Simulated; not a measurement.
An input:

Input:
```yaml
crystal:
  lattice:
    - [4.1695886287, 0.0, 0.0]
    - [-2.0847943143, 3.6109696758, 0.0]
    - [0.0, 0.0, 6.8461043205]
  atoms:
    - { symbol: In, position: [0.6666666667, 0.3333333333, 0.5002613703] }
    - { symbol: In, position: [0.3333333333, 0.6666666667, 0.0002613703] }
    - { symbol: P, position: [0.6666666667, 0.3333333333, 0.8747386297] }
    - { symbol: P, position: [0.3333333333, 0.6666666667, 0.3747386297] }
kpoints:
  mp_grid: { grid: [8, 8, 4] }
hamiltonian:
  xc: r2scan
  pseudopotentials: { kind: paw }
scf:
  occupations: { method: gaussian, width: 0.01 }
relax:
  f_tol: 0.01
  max_steps: 60
  cell: { stress_tol: 0.008 }
output: { eigenvalues: true }
```

Question: How many symmetry operations and irreducible k-points will the run report?

Answer: 12 operations, 30 of 256 k-points.

Question: With a cutoff of 500 eV, how many plane waves at Γ?

Answer: 2623.

It took about 70 core-seconds (a rough figure) on shared server cores.

Space group P6_3mc (wurtzite). The first step of the workflow began from a Materials Project structure, measured or hypothetical; the Crystallography Open Database copy checked does not list it. It is not the phase usual at ambient conditions (space group No. 216). The r²SCAN relaxation kept the symmetry of its start; whether a distortion lowers the energy is not shown.

Potentials: the later of the program's two PAW sets.

The program is a plane-wave DFT code.
